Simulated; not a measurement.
**How far is this Sn3As from the hull?**

These are results of DFT PBE, scalar-relativistic, plane waves, PAW, not measurements. Settings: cutoff 420 eV, Γ-centred meshes spaced at most about 0.3 Å⁻¹, and about 0.25 Å⁻¹ or finer for metals (2π included), Gaussian smearing. No spin polarisation.

Energies over the elements count from the elements' standard structures at the same level, with no fitted energy shifts. The references include grey tin.

These are static total energies at zero pressure. In Sn4As3 R-3m an odd number of electrons in the primitive cell allows no gap without spin; a larger cell or a magnetic state could open one. The reference form of As is held partly by dispersion forces, which this level lacks.

The competitors are the elements and 4 reference phases of this chemical system (from databases or known types: Sn3As, Sn3As4, Sn4As3, SnAs), relaxed at the same level; other known phases may be missing.

The candidate was reached from: Ho3In type (P6_3/mmc).

```cif
data_structure
_symmetry_space_group_name_H-M 'P 1'
_symmetry_Int_Tables_number 1
_cell_length_a 6.6540
_cell_length_b 6.6540
_cell_length_c 5.3564
_cell_angle_alpha 90.000
_cell_angle_beta 90.000
_cell_angle_gamma 120.000
_cell_volume 205.38
loop_
_atom_site_label
_atom_site_type_symbol
_atom_site_fract_x
_atom_site_fract_y
_atom_site_fract_z
_atom_site_occupancy
Sn1 Sn 0.34194 0.17097 0.75000 1
Sn2 Sn 0.82903 0.17097 0.75000 1
Sn3 Sn 0.82903 0.65806 0.75000 1
Sn4 Sn 0.65806 0.82903 0.25000 1
Sn5 Sn 0.17097 0.82903 0.25000 1
Sn6 Sn 0.17097 0.34194 0.25000 1
As1 As 0.66667 0.33333 0.25000 1
As2 As 0.33333 0.66667 0.75000 1
```

Problem. Into what would it decompose?

Solution. Its formation energy is 0.137 eV/atom. The lowest competing mixture at this composition is this:

```tsv
phase	space group	source	share of atoms	ΔE_f (eV/atom)
Sn	-	element	0.4167	0.000
Sn4As3	R-3m (No. 166)	COD	0.5833	-0.074
```

The mixture lies at -0.043 eV/atom, and the candidate lies 180 meV/atom above it. The same end was reached from a Materials Project cell. It is metastable at best. Whether it is a true minimum wasn't tested by phonons. It has the Ni3Sn (D0_19) type.
